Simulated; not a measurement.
Input:

Input:
```yaml
crystal:
  lattice:
    - [-1.5758440161, 1.5758440161, 1.5758440161]
    - [1.5758440161, -1.5758440161, 1.5758440161]
    - [1.5758440161, 1.5758440161, -1.5758440161]
  atoms:
    - { symbol: Mo, position: [0.0, 0.0, 0.0] }
kpoints:
  mp_grid: { grid: [18, 18, 18] }
hamiltonian:
  xc: r2scan
  pseudopotentials: { paw: { folder: ./paw }, kind: paw }
scf:
  occupations: { method: gaussian, width: 0.1 }
relax:
  f_tol: 0.01
  max_steps: 60
  cell: { stress_tol: 0.015 }
output: { eigenvalues: true }
```

Output (shortened):

```
Pseudopotential: Mo, paw, valence charge 14
Functional definition: r2SCAN
Crystal: 1 atoms, lattice volume = 15.653 Å³
Basis set: ecut = 500 eV, 381 PW (Γ), exchange–correlation on 80×80×80 points (64 copies of the dense FFT grid, shifted against one another)
Bands: 11, of which v1, the nominal top of the filled ones, is band 7 counted from 1 (6 counted from 0)
Symmetry: 48 space group operations
Space group: Im-3m (ITA 229), of the structure as read, at distance tolerance 2.5e-5 Å
k-points: 195 of 5832
SCF iter   1: F=—  HF=-4968.072027 eV  |F-HF|=—  |Δ(HF+E_count)|=         —  Δρ=1.04e-1  dr2=1.75e0  dr2_τ=4.43e-2  ethr=3.10e-3  ⟨swp⟩=5.0  Hψ=12444  notcnv=0
preconditioner: auto → none
SCF iter   2: F=—  HF=-4967.591970 eV  |F-HF|=—  |Δ(HF+E_count)|=   4.80e-1  Δρ=3.23e-2  dr2=6.41e-2  dr2_τ=5.53e-2  ethr=3.10e-3  ⟨swp⟩=2.0  Hψ=5713  notcnv=0  defer=18
SCF iter   3: F=—  HF=-4967.618559 eV  |F-HF|=—  |Δ(HF+E_count)|=   2.66e-2  Δρ=1.44e-2  dr2=1.11e-2  dr2_τ=1.25e-3  ethr=4.58e-4  ⟨swp⟩=2.0  Hψ=2895  notcnv=0  defer=18
SCF iter   4: F=—  HF=-4967.624330 eV  |F-HF|=—  |Δ(HF+E_count)|=   5.77e-3  Δρ=9.12e-4  dr2=5.05e-5  dr2_τ=4.54e-6  ethr=7.91e-5  ⟨swp⟩=2.5  Hψ=3567  notcnv=0  defer=18
SCF iter   5: F=—  HF=-4967.624365 eV  |F-HF|=—  |Δ(HF+E_count)|=   3.58e-5  Δρ=1.68e-4  dr2=4.16e-6  dr2_τ=6.16e-7  ethr=3.61e-7  ⟨swp⟩=2.9  Hψ=3503  notcnv=0  defer=18
SCF iter   6: F=-4967.624364 eV  HF=-4967.624364 eV  |F-HF|=5.17e-8  |Δ(HF+E_count)|=   1.09e-6  Δρ=2.62e-5  dr2=9.10e-8  dr2_τ=3.07e-9  ethr=7.14e-10  ⟨swp⟩=4.3  Hψ=11118  notcnv=0
SCF 1 converged in 6 iterations: F = -4967.624364 eV  dr2 = 9.10e-8
relax step   1: F+E_penalty+E_count = -4967.62436425 eV  Δ(F+E_penalty+E_count) = +0.000e0 eV  max|allowed force component| = 0.000e0 eV/Å  Δτ_max = 0.0000 Å  P = -0.249 GPa  Ω = 15.653 Å³  (6 SCF iters, dr2 threshold 1.00e-7 eV, accepted)
Crystal: 1 atoms, lattice volume = 15.610 Å³
iter 1 solved again at ethr=6.73e-9 eV; its pass at ethr=3.10e-3 eV (dr2=9.42e-7 eV) is discarded
SCF iter   1: F=—  HF=-4967.624160 eV  |F-HF|=—  |Δ(HF+E_count)|=         —  Δρ=1.24e-4  dr2=1.05e-6  dr2_τ=1.29e-4  ethr=6.73e-9  ⟨swp⟩=3.4  Hψ=15837  notcnv=0
preconditioner: auto → none
SCF iter   2: F=—  HF=-4967.624339 eV  |F-HF|=—  |Δ(HF+E_count)|=   1.79e-4  Δρ=1.00e-4  dr2=5.84e-7  dr2_τ=1.27e-7  ethr=6.73e-9  ⟨swp⟩=2.0  Hψ=3530  notcnv=0
SCF iter   3: F=-4967.624340 eV  HF=-4967.624340 eV  |F-HF|=1.63e-7  |Δ(HF+E_count)|=   5.73e-7  Δρ=4.21e-5  dr2=9.51e-8  dr2_τ=2.81e-8  ethr=7.14e-10  ⟨swp⟩=2.6  Hψ=8073  notcnv=0
SCF 2 converged in 3 iterations: F = -4967.624340 eV  dr2 = 9.51e-8
relax step   2: F+E_penalty+E_count = -4967.62434006 eV  Δ(F+E_penalty+E_count) = +2.419e-5 eV  max|allowed force component| = 0.000e0 eV/Å  Δτ_max = 0.0000 Å  P = +0.509 GPa  Ω = 15.610 Å³  energy of the carried Pulay correction = +1.016e-5 eV  (3 SCF iters, …
Crystal: 1 atoms, lattice volume = 15.639 Å³
iter 1 solved again at ethr=1.12e-9 eV; its pass at ethr=3.10e-3 eV (dr2=1.57e-7 eV) is discarded
SCF iter   1: F=—  HF=-4967.624300 eV  |F-HF|=—  |Δ(HF+E_count)|=         —  Δρ=5.50e-5  dr2=1.43e-7  dr2_τ=5.78e-5  ethr=1.12e-9  ⟨swp⟩=3.3  Hψ=16499  notcnv=0
preconditioner: auto → none
SCF iter   2: F=—  HF=-4967.624379 eV  |F-HF|=—  |Δ(HF+E_count)|=   7.89e-5  Δρ=4.95e-5  dr2=1.73e-7  dr2_τ=2.84e-8  ethr=1.02e-9  ⟨swp⟩=2.9  Hψ=3895  notcnv=0
SCF iter   3: F=—  HF=-4967.624379 eV  |F-HF|=—  |Δ(HF+E_count)|=   1.02e-7  Δρ=1.98e-5  dr2=2.12e-8  dr2_τ=7.08e-9  ethr=1.02e-9  ⟨swp⟩=3.0  Hψ=3521  notcnv=0
SCF iter   4: F=—  HF=-4967.624379 eV  |F-HF|=—  |Δ(HF+E_count)|=   4.02e-8  Δρ=2.97e-6  dr2=1.23e-9  dr2_τ=3.74e-10  ethr=1.51e-10  ⟨swp⟩=2.1  Hψ=3350  notcnv=0
SCF iter   5: F=—  HF=-4967.624379 eV  |F-HF|=—  |Δ(HF+E_count)|=  3.23e-10  Δρ=5.47e-7  dr2=3.45e-11  dr2_τ=4.31e-12  ethr=8.82e-12  ⟨swp⟩=2.1  Hψ=3254  notcnv=0
SCF iter   6: F=-4967.624379 eV  HF=-4967.624379 eV  |F-HF|=9.09e-13  |Δ(HF+E_count)|=  2.73e-12  Δρ=7.40e-8  dr2=2.49e-13  dr2_τ=1.32e-13  ethr=1.00e-12  ⟨swp⟩=3.0  Hψ=9149  notcnv=0
SCF 3 converged in 6 iterations: F = -4967.624379 eV  dr2 = 2.49e-13
relax step   3: F+E_penalty+E_count = -4967.62437896 eV  Δ(F+E_penalty+E_count) = -1.471e-5 eV  max|allowed force component| = 0.000e0 eV/Å  Δτ_max = 0.0000 Å  P = -0.003 GPa  Ω = 15.639 Å³  energy of the carried Pulay correction = +3.341e-6 eV  (6 SCF iters, accepted)
Crystal: 1 atoms, lattice volume = 15.639 Å³
iter 1 solved again at ethr=7.37e-9 eV; its pass at ethr=3.10e-3 eV (dr2=1.03e-6 eV) is discarded
SCF iter   1: F=—  HF=-4967.624373 eV  |F-HF|=—  |Δ(HF+E_count)|=         —  Δρ=3.21e-6  dr2=1.67e-10  dr2_τ=1.55e-9  ethr=7.37e-9  ⟨swp⟩=3.2  Hψ=19664  notcnv=0
preconditioner: auto → none
SCF iter   2: F=—  HF=-4967.624373 eV  |F-HF|=—  |Δ(HF+E_count)|=   2.89e-9  Δρ=1.53e-6  dr2=3.72e-11  dr2_τ=4.38e-11  ethr=1.19e-12  ⟨swp⟩=3.1  Hψ=3886  notcnv=0
SCF iter   3: F=—  HF=-4967.624373 eV  |F-HF|=—  |Δ(HF+E_count)|=  5.09e-11  Δρ=1.89e-7  dr2=3.15e-12  dr2_τ=1.02e-12  ethr=2.66e-13 (applied; sched 1.00e-12)  ⟨swp⟩=3.0  Hψ=3630  notcnv=0
SCF iter   4: F=-4967.624373 eV  HF=-4967.624373 eV  |F-HF|=1.82e-12  |Δ(HF+E_count)|=  3.64e-12  Δρ=6.22e-8  dr2=1.59e-13  dr2_τ=8.53e-14  ethr=1.00e-12  ⟨swp⟩=4.2  Hψ=7077  notcnv=0
SCF 4 converged in 4 iterations: F = -4967.624373 eV  dr2 = 1.59e-13
relax step   4: F+E_penalty+E_count = -4967.62437341 eV  Δ(F+E_penalty+E_count) = +5.545e-6 eV  max|allowed force component| = 0.000e0 eV/Å  Δτ_max = 0.0000 Å  P = -0.003 GPa  Ω = 15.639 Å³  stress off target by 2.96e-3 GPa  SCF on the basis re-selected at …
basis re-selected at this cell: Δ(F+E_penalty+E_count) = +5.545e-6 eV, ΔP =  0.000 GPa vs the last step
SCF converged after 4 iterations
Stability not checked: this state was not tested for a lower state beside it, because too few of the mixer's solves of this state at the end of the SCF gave a …
Free energy (F): -4967.624373 eV
Harris-Foulkes:  -4967.624373 eV  (|F-HF|=1.82e-12)
Internal energy: -4967.621526 eV  (E = F + TS)
E sigma→0 (E₀):  -4967.622950 eV
Entropy (-TS):   -0.002847 eV (-2.847 meV/atom)
Fermi energy:    21.025826 eV
--- Per-component energies (eV) ---
  E_band       = -68.136715
  E_kinetic    = 421.171681
  E_local      = -767.860058  (includes V_loc(G=0)·N_el)
  E_nonlocal   = 147.712712
  E_hartree    = 260.613862
  E_xc         = -170.913621
  E_vxc        = -245.598834  (∫ρ·V_xc dr)
  E_paw        = -3228.163927  (= ΣΔE_a)
  E_vpaw       = -161.141906  (= ΣTr[D̂ρ^β])
  E_aug_tail   = 0.000021  (compensation charges beyond the density's cutoff)
  E_vtau       = 16.351955  (kinetic-family band-sum trace: ∫τ·v_τ [+ j·A + Jᵃ·Aᵃ] dr)
  E_ewald      = -1629.960995
  E_core_change = -0.221201  (= ΣΔE_core)
  E_smearing   = -0.002847  (= −TS)
  E_closure    = 0.000000  (closes the sum)
  Σ components = -4967.624373   (vs F -4967.624373, Δ=0.00e0)
  [band-id]    e_kinetic+e_local+e_nonlocal+2·e_hartree+e_vxc+e_vpaw+e_augmentation_tail+e_vtau = -68.136705   (vs E_band -68.136715, Δ=9.95e-6)
--- Forces (eV/Å), atoms counted from 1 ---
  atom   1  Mo     0.00000000     0.00000000     0.00000000
  max |Σ_I F_I| component: 0.0 eV/Å
--- Stress (GPa, compression-positive) ---
       -0.002961       0.000000       0.000000
        0.000000      -0.002961       0.000000
        0.000000       0.000000      -0.002961
  P = ⅓ Tr σ = -0.0030 GPa (-0.030 kbar)
--- Band table (eV; the first three rows and the last of 195) ---
  k-point 0: bands = ["-42.2416", "-14.6946", "-14.6946", "-14.6946", "13.3712", "19.5926", "19.5926", "19.5926", "22.9190", "22.9190", "36.3377"]
  k-point 1: bands = ["-42.2331", "-14.7431", "-14.7094", "-14.6950", "13.5150", "19.5106", "19.5787", "19.7264", "22.7950", "22.9200", "36.4444"]
  k-point 2: bands = ["-42.2085", "-14.8812", "-14.7519", "-14.6960", "13.9257", "19.2829", "19.5199", "20.1223", "22.5198", "22.9287", "36.6996"]
  k-point 194: bands = ["-41.7498", "-15.7210", "-15.7210", "-15.7210", "15.3841", "15.3841", "25.1385", "25.1385", "25.1385", "30.4856", "30.4856"]
--- Relaxed structure (3 steps of the walk, 2 accepted, 1 SCFs on fresh bases) ---
  F+E_penalty+E_count = -4967.62437341 eV   max|allowed force component| = 0.000e0 eV/Å   (the final SCF, on the basis selected at the relaxed cell)
  cell:  # Å, volume = 15.6387 Å³
    - [-1.5753627917127475, 1.5753627917127475, 1.5753627917127475]
    - [1.5753627917127475, -1.5753627917127475, 1.5753627917127475]
    - [1.5753627917127475, 1.5753627917127475, -1.5753627917127475]
  atoms:
    - { symbol: Mo, position: [0.0, 0.0, 0.0] }
```

Cost: about 16 core-seconds (a rough figure) on shared cores.

Symmetry was held in the r²SCAN relaxation. No spin polarisation was allowed. Scalar-relativistic: spin–orbit coupling is off unless named, which matters more the heavier the elements.

Potentials: the earlier of the program's two PAW sets. The files were generated under PBE; for other functionals the program regenerates the frozen cores, and for LDA and PBEsol the local potential too.

The program is a plane-wave DFT code.
